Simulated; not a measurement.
Q: Each is relaxed and computed with DFT-PBE with PAW potentials. Which is the only one with a gap?
(A) GaSb, NiAs type
(B) BeS, NiAs type
(C) InSb, NiAs type
(D) InP, NiAs type

A: B, BeS, NiAs type. BeS: gap 1.44 eV (indirect); GaSb: metal; InP: metal; InSb: metal. Typed or built starts, not in the databases checked: BeS, NiAs type; GaSb, NiAs type; InP, NiAs type; InSb, NiAs type. None of the four is the usual ambient phase, which is zinc blende for each compound. All cells were relaxed under the symmetry of their starts (and spin orders); stability against distortions was not tested throughout. Spin–orbit coupling is left out wherever it is not named.

Potentials: the earlier of the program's two PAW sets.
